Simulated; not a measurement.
**Two-dimensional Te, first-principles data**

Te:
```yaml
crystal:
  lattice:
    - [4.23079, 0.00000, 0.00000]
    - [0.00000, 5.68670, 0.00000]
    - [0.00000, 0.00000, 30.00000]
  atoms:
    - { symbol: Te, position: [0.00000, 0.00000, 0.50000] }
    - { symbol: Te, position: [0.50000, 0.33729, 0.53432] }
    - { symbol: Te, position: [0.50000, 0.66271, 0.46568] }
```
The layer is periodic in x and y and isolated along z.

Method: the unnamed program at the PBE level (PAW). Lattice and atoms are relaxed at this level; other levels are named.

Structure:

```yaml
In-plane lattice: a = 4.231 Å, b = 5.687 Å
distance_between_the_outermost_nuclei: 2.06 Å
```

Electronic structure:

```yaml
band_gap: 1.27 eV (indirect)
valence_band_maximum: at Γ
conduction_band_minimum: on the Y–Γ line, 52 % of the way from Y
Ionisation potential (Kohn–Sham): 4.84 eV
Electron affinity (Kohn–Sham): 3.57 eV
Electron effective mass, in the valley on the Y–Γ line, 52 % of the way from Y: 0.19 along x, 1.1 along y (mₑ)
Hole effective mass, in the valley at Γ: 0.11 along x, 0.26 along y (mₑ)
```

Space group P2/m (β-tellurene-type). The layer was typed in or built on a layer type; whether it exists free-standing was not checked. Symmetry was held in the PBE relaxation; its stability against distortions is not shown here. Scalar-relativistic: spin–orbit coupling is off unless named, which matters more the heavier the elements.

Potentials: the later of the program's two PAW sets.
